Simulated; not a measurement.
Rb$_{2}$CrAgF$_{6}$ in space group Fm-3m (No. 225; Rb on 8c, Cr on 4a, Ag on 4b, F on 24e) under volume change, r²SCAN in a plane-wave PAW code, atoms relaxed at each volume in a fixed cubic cell.

```
V (Å³/atom)  E − E(relaxed) (meV/atom)     P (GPa)  gap on the k-mesh (eV)
-----------  -------------------------  ----------  ----------------------
14.518                      (withheld)  (withheld)              (withheld)
14.997                      (withheld)  (withheld)              (withheld)
15.475                             2.7        1.86                    2.97
15.954                             0.0        0.00                    2.93
16.433                             2.4       -1.53                    2.88
16.911                             8.9       -2.76                    2.83
17.390                            18.7       -3.77                    2.78
```

Q: Complete the blanks.

A: 
- 14.518, E − E(relaxed) (meV/atom): 27.9
- 14.518, P (GPa): 6.93
- 14.518, gap on the k-mesh (eV): 3.07
- 14.997, E − E(relaxed) (meV/atom): 11.5
- 14.997, P (GPa): 4.15
- 14.997, gap on the k-mesh (eV): 3.02

Q: What does a third-order Birch–Murnaghan fit give for V₀, B₀ and B′?

A: V₀ = 15.95 Å³/atom, B₀ = 56.1 GPa, B′ = 5.8.

Q: How does the gap respond to pressure near equilibrium?

A: dE_g/d ln V ≈ -1.6 eV, so dE_g/dP = −(dE_g/d ln V)/B₀ ≈ 29 meV/GPa (for the gap sampled on this mesh).

The first step of the workflow began from a Materials Project structure, measured or hypothetical; the Crystallography Open Database copy checked does not list it. Its standing as an ambient phase is unchecked. Symmetry was held in the r²SCAN relaxation; its stability against distortions is not shown here. Spin order of the final state: ferromagnetic, chosen from 3 collinear starts compared on coarse meshes (ties went to the first, and starts can fall back to one state), not a proven ground state. Other orbital occupations within this spin state were not tried. No Hubbard U is applied. Spin–orbit coupling is left out wherever it is not named.

Potentials: the later of the program's two PAW sets.
